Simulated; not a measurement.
Data:

BaSnO$_{3}$:
Space group Pm-3m (No. 221); a = b = c = 4.1760 Å, α = β = γ = 90.00°

```
atom  site  symmetry       x       y       z
----  ----  --------  ------  ------  ------
Ba      1a      m-3m  0.0000  0.0000  0.0000
Sn      1b      m-3m  0.5000  0.5000  0.5000
O       3c    4/mm.m  0.0000  0.5000  0.5000
```

This is the PBE-relaxed structure.

**Question.** All from DFT-PBE with PAW potentials, unless another level is named. Predict the band gap.

**Answer.** 0.48 eV (indirect).

**Question.** And the formation energy from the elements (no fitted shifts)?

**Answer.** -2.15 eV/atom.

**Question.** Next, the weight of the valence-edge state by species (Voronoi cells)?

**Answer.** O 98 %.

Symmetry was held in the PBE relaxation. The references are the lowest solids computed at this level, not always the standard phases (solids in place of the gases). Spin–orbit coupling is left out wherever it is not named.

Potentials: the later of the program's two PAW sets.
